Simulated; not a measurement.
Values for one crystal, relaxed and computed with PBE (plane waves, PAW); other levels are named.

| Quantity | Result |
|---|---|
| Volume per atom | 8.76 Å³ |
| Band gap | 5.86 eV (direct) |
| Valence-band maximum | at Γ |
| Conduction-band minimum | at Γ |
| Formation energy from the elements (no fitted shifts) | -2.96 eV/atom |

**Question.** Pick the material that matches.
A) La2S3O12, R-3c (La on 12c, S on 18e, O on 36f, O on 36f)
B) HfSiO4, I4_1/amd (Hf on 4a, Si on 4b, O on 16h)
C) SiC, 6H polytype
D) Al2O3, corundum

**Answer.** D, Al2O3, corundum

Symmetry was held in the PBE relaxation. The references are the lowest solids computed at this level, not always the standard phases (solids in place of the gases).

Potentials: the earlier of the program's two PAW sets.
